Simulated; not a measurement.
**Ba₂TiO₄: competing structures**

Computed with DFT PBE, scalar-relativistic, plane waves, PAW. Settings: cutoff 420 eV, Γ-centred meshes spaced at most about 0.3 Å⁻¹, and about 0.25 Å⁻¹ or finer for metals (2π included), Gaussian smearing. Spin is collinear in cells that carry moments; the others ran without spin or lost their moments.

Energies over the elements count from the elements' standard structures at the same level (O₂ as a molecule), with no fitted energy shifts.

Temperature and zero-point effects are left out. The comparison covers the computed candidates alone. Kohn–Sham gaps at this level usually fall short of measured ones. In such compounds of Ti a zero gap at this level may well be an artefact, since no Hubbard U is applied. The magnetic state reached may not be the lowest.

Invented guesses and database cells were relaxed alike, and ends that match in structure, energy and magnetic state were merged. ΔE counts from the first row. Coordination counts O atoms around Ba and Ti (those within 1.25 times the shortest such distance or 1.15 times the sum of covalent radii, 1.27 where that leaves under three; a plus sign parts nearer from farther groups; the shortest distance is added where it exceeds 1.18 times the sum of covalent radii; a slash parts the counts of unlike sites). The ends were matched against large subsets of the Crystallography Open Database and the Materials Project, so a missing match doesn't prove that a structure is unreported.

```
#              reached from  type and space group  atoms  Å³/atom                          coordination  ΔE (meV/atom)  gap on mesh (eV)                                            moments       in databases
1  a Materials Project cell      P4/mmm (No. 123)      7     22.9                            Ba 8, Ti 6              0              1.99                                               none  Materials Project
2               random cell      I4/mmm (No. 139)      7     20.6                 Ba 4, Ti 8 from 2.9 Å           1967              0.00      opposed, unequal moments (Ti +1.4, O -0.4 μB)           no match
3               random cell      P6/mmm (No. 191)      7     38.3             Ba 2, Ti 12+12 from 4.8 Å           2825              0.00  parallel, 2.5 μB, with smaller opposite ones on O           no match
4               random cell       F-43m (No. 216)      7     22.3  Ba 4/12 from 3.6 Å, Ti 12 from 3.5 Å           3137              0.00                                   parallel, 2.4 μB           no match
```

The lowest: Space group P4/mmm (No. 123), tetragonal, a = 3.966 Å, c = 10.205 Å. Around Ba lie 8 O at 2.79–2.80 Å and 4 Ti at 3.42 Å; Ti has 6 O at 1.98 Å and 8 Ba at 3.42 Å; O on a site of symmetry mmm is surrounded by 2 Ti at 1.98 Å, 4 Ba at 2.79 Å and 8 O at 2.80 Å; around O on a site of symmetry 4mm lie 1 Ti at 1.98 Å, 4 O at 2.80 Å and 4 Ba at 2.80 Å. Its energy over the elements is −2.884 eV/atom. A negative formation energy is needed for stability but isn't enough: competing phases decide. The Crystallography Open Database (COD) lists this formula in space group No. 14, 33, and no cell compared here matches those entries.

```
Ba Ti O
1.0
     3.96632    0.00000    0.00000
     0.00000    3.96632    0.00000
     0.00000    0.00000   10.20546
Ba Ti O
2 1 4
Direct
  0.00000 0.00000 0.69256
  0.00000 0.00000 0.30745
  0.50000 0.50000 0.50000
  0.00000 0.50000 0.50000
  0.50000 0.50000 0.69424
  0.50000 0.50000 0.30576
  0.50000 0.00000 0.50000
```

The second: Space group I4/mmm (No. 139), tetragonal, a = 6.652 Å, c = 6.521 Å. Ba has 4 O at 2.35 Å, 2 Ba at 3.26 Å and 4 Ti at 3.70 Å; Ti is surrounded by 8 O at 2.86 Å and 8 Ba at 3.70 Å; O is surrounded by 2 Ba at 2.35 Å and 2 Ti at 2.86 Å. Counting O atoms around Ba and Ti, the first has Ba 8, Ti 6 and the second has Ba 4, Ti 8 from 2.9 Å. Cells relaxed within their symmetry can be saddle points. Some structure types and database cells were kept out of the candidates from the start, so a known form may be missing.
